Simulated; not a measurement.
BaPtSb-type AcCuGe

Method: LDA, scalar-relativistic; no spin polarisation; PAW, 600 eV, Γ-centred 8×8×8 mesh, 0.05 eV Gaussian smearing; PAW files: the program's generated set soft_2.

```yaml
crystal:
  lattice:
    - [4.22684, 0.00000, 0.00000]
    - [-2.11342, 3.66055, 0.00000]
    - [0.00000, 0.00000, 4.33655]
  atoms:
    - { symbol: Ac, position: [0.00000, 0.00000, 0.00000] }
    - { symbol: Cu, position: [0.66667, 0.33333, 0.50000] }
    - { symbol: Ge, position: [0.33333, 0.66667, 0.50000] }
```

This is a trial structure made by placing the elements on a prototype's sites, so it needn't be the stable form.

The cell above was scaled in volume, and shape and atoms were relaxed at each volume within its symmetry. Energies are counted from the cell above.

Cell and atoms are those of this level's equilibrium.

```tsv
V (Å³/atom)	ΔE (meV/atom)	P (GPa)
21.47	10.4	3.8
21.92	2.6	1.8
22.37	0.0	0.0
22.81	?	?
23.26	8.7	-3.0
```

Question: Fill in the withheld row.

Answer: ΔE (meV/atom): 2.2, P (GPa): -1.6.

Question: What do the points give for the equilibrium volume, the bulk modulus and its pressure derivative (third-order Birch–Murnaghan)?

Answer: V0 = 22.37 Å³/atom, B0 = 85 GPa, B0′ = 4.2.

B0·V0 = 85.1 GPa × 22.37 Å³ = 11.88 eV/atom sets the scale: near the minimum ΔE ≈ ½ B0 V0 x², with x = V/V0 − 1, and a pressure of 0.9 GPa squeezes the volume by about 1 %. At the ends of the curve: x = −4.0 % predicts 9.7 meV/atom and the run gives 10.4; x = +4.0 % predicts 9.3 meV/atom and the run gives 8.7. The lopsidedness is anharmonic: atoms resist being pushed together more than being pulled apart.

These numbers lack spin–orbit coupling. The run is a metal.

Wall-clock times with 3 atoms in the input, where recorded: LDA fixed-volume relaxation (4 runs), 25 to 35 s each; LDA single point, 62 s. They ran on 4 threads (processor not recorded). Each time covers all that its run computed. The program was a development build.
